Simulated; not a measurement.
In the unnamed program at the r²SCAN+D4 level (PAW), Cs in the fcc (Cu type) structure (Fm-3m) relaxes to a = 7.880 Å. Cs has 12 nearest neighbours from 5.57 Å (cuboctahedral).

Electronic character: metallic (no gap).

The first step of the workflow began from a Materials Project structure, measured or hypothetical; the Crystallography Open Database files this formula in space group No. 225, but the cells were not matched. It is not the phase usual at ambient conditions (space group No. 229). The cell was relaxed with r²SCAN+D4 under the symmetry of its start; whether a distortion lowers the energy is not shown. The pairwise dispersion correction was not fitted to metals. Scalar-relativistic: spin–orbit coupling is off unless named, which matters more the heavier the elements.

Potentials: the later of the program's two PAW sets.
